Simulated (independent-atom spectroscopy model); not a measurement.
X-ray reflectivity of VO₂ / Si

Simulated: specular X-ray reflectivity by Parratt recursion with Névot-Croce roughness and Henke factors; no beam divergence or background; θ is the grazing angle of incidence, not 2θ. Photon energy 6930.3 eV; layers from the top.

```tsv
layer	density (g/cm³)	thickness (nm)	roughness of its top (nm)
VO₂	3.98	1.59	0.36
Si	2.33	substrate	0.53
```

(θ (°), log₁₀ R): (0.100, -0.02), (0.150, -0.03), (0.200, -0.05), (0.250, -0.11), (0.300, -0.93), (0.350, -1.34), (0.400, -1.63), (0.450, -1.85), (0.500, -2.03), (0.550, -2.19), (0.600, -2.32), (0.650, -2.45), (0.700, -2.56), (0.750, -2.66), (0.800, -2.75), (0.850, -2.84), (0.900, -2.93), (0.950, -3.01), (1.000, -3.09), (1.050, -3.17), (1.100, -3.25), (1.150, -3.32), (1.200, -3.39), (1.250, -3.46), (1.300, -3.53), (1.350, -3.60), (1.400, -3.67), (1.450, -3.74), (1.500, -3.81), (1.550, -3.88), (1.600, -3.95), (1.650, -4.02), (1.700, -4.09), (1.750, -4.17), (1.800, -4.24), (1.850, -4.31), (1.900, -4.38), (1.950, -4.45), (2.000, -4.52), (2.050, -4.60), (2.100, -4.67), (2.150, -4.74), (2.200, -4.82), (2.250, -4.89), (2.300, -4.96), (2.350, -5.04), (2.400, -5.11), (2.450, -5.18), (2.500, -5.26), (2.550, -5.33)

The reflectivity stays below one half from 0.3° on. Away from its ends the grid shows no minima deeper than 0.02 in log₁₀ R, and log₁₀ R is -5.3 at 2.55°.
